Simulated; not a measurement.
**Layers for a solidly mounted resonator**

An acoustic mirror alternates quarter-wave layers of high and low impedance; the larger the ratio, the fewer layers.

The yardstick is bcc W. Each row is paired with the reference. Frequency 3.5 GHz, 3 pairs, polycrystalline averages.

Data:

Where the numbers come from: density: PBEsol, relaxed cell; longitudinal speed: PBEsol, elastic tensor, Hill average.

Definitions used: Z = ρ v_l; layer = v_l/4f; ratio = larger Z over smaller Z; isolation ≈ 20 × 3 × log₁₀(ratio), up to a constant set by the substrate.

| crystal | density (g/cm³) | v_l (km/s) | impedance (MRayl) | quarter wave (nm) | impedance ratio | isolation (dB) |
|---|---|---|---|---|---|---|
| bcc W, reference | 19.45 | 5.23 | 101.72 | 374 | 1.000 | 0 |
| TaC (rock salt) | 14.65 | 6.68 | 97.86 | 477 | 1.039 | 1 |
| WC (P-6m2) | 15.81 | 7.13 | 112.73 | 509 | 1.108 | 3 |
| HfB2 (P6/mmm) | 11.38 | 7.27 | 82.73 | 519 | 1.230 | 5 |
| PtB (anti-NiAs type) | 15.76 | 4.75 | 74.86 | 339 | 1.359 | 8 |
| ZrC (rock salt) | 6.74 | 8.30 | 55.94 | 593 | 1.818 | 16 |
| TiB2 (P6/mmm) | 4.59 | 11.68 | 53.61 | 834 | 1.897 | 17 |
| Cr2AlC (P6₃/mmc) | 5.50 | 8.44 | 46.42 | 603 | 2.191 | 20 |
| YB2 (P6/mmm, hP3) | 5.17 | 8.63 | 44.62 | 616 | 2.280 | 21 |
| LaB6 (Pm-3m) | 4.80 | 8.64 | 41.47 | 617 | 2.453 | 23 |
| Be2B (Fm-3m, cF12) | 2.03 | 12.20 | 24.77 | 871 | 4.107 | 37 |
| Mg2TeS (R3m, hR4) | 3.14 | 4.47 | 14.04 | 319 | 7.245 | 52 |

Runs started from generated or typed cells of the structure named: bcc W; TaC; WC; TiB2. Not checked to be the ambient phase: PtB (anti-NiAs type, B on the Ni sites); YB2 (P6/mmm, hP3); Be2B (Fm-3m, cF12). No claim is made that these are known or stable phases: Mg2TeS (R3m, hR4). Run without spin polarisation: Cr2AlC. Spin–orbit coupling is left out unless named.

Worked example:

For YB2 (P6/mmm, hP3), step by step:

Z = 5.17 × 8.63 = 44.62 MRayl; quarter wave: 8.63 km/s/(4 × 3.5 GHz) = 616 nm; impedance ratio: larger of 44.62/101.72 and its inverse = 2.280; isolation: 20 × 3 × log₁₀(2.280) = 21 dB.

Result:

By impedance ratio (highest first): Mg2TeS (R3m, hR4) (7.245 ± 0.23), Be2B (Fm-3m, cF12) (4.107 ± 0.13), LaB6 (2.453 ± 0.078), YB2 (P6/mmm, hP3) (2.280 ± 0.072) ≈ Cr2AlC (2.191 ± 0.069), TiB2 (1.897 ± 0.060) ≈ ZrC (1.818 ± 0.058), PtB (anti-NiAs type) (1.359 ± 0.043), HfB2 (1.230 ± 0.039), WC (1.108 ± 0.035), TaC (1.039 ± 0.033). The ± follows from allowances picked for this note (density 1 %, longitudinal speed 3 %), carried to first order and added in quadrature, each row's own inputs moving alone; ≈ joins neighbours closer than their two ± added in quadrature. At the edge of that rule, so that a last digit could turn the call: ZrC and TiB2.

Caveats:

Sputtered films are textured or amorphous and softer than these crystals; shear waves need a mirror of their own. Where several phases of a formula are at hand, those over 0.1 eV/atom above the lowest were not drawn (by r²SCAN where it compared them, else by the largest value; a layered or molecular lowest phase counts only with a dispersion term); other phases could lie lower still. Rows are a sample by related chemistry or structure, familiar materials first, kept where one row at least reaches a ratio of 2.5. Limits of the draw: impedance over 8 MRayl; for moduli and speeds, an anisotropy index under 2.5, no layered crystals; no unfamiliar magnets, and cubic perovskites only if shown or known to be stable. As a rule kept out of such tables: 4f compounds, open-shell compounds run without a Hubbard term, cells found unstable in the tests at hand, cells close to a higher symmetry, and runs set to a pressure or over 12 % in volume from the crystal's fullest run.
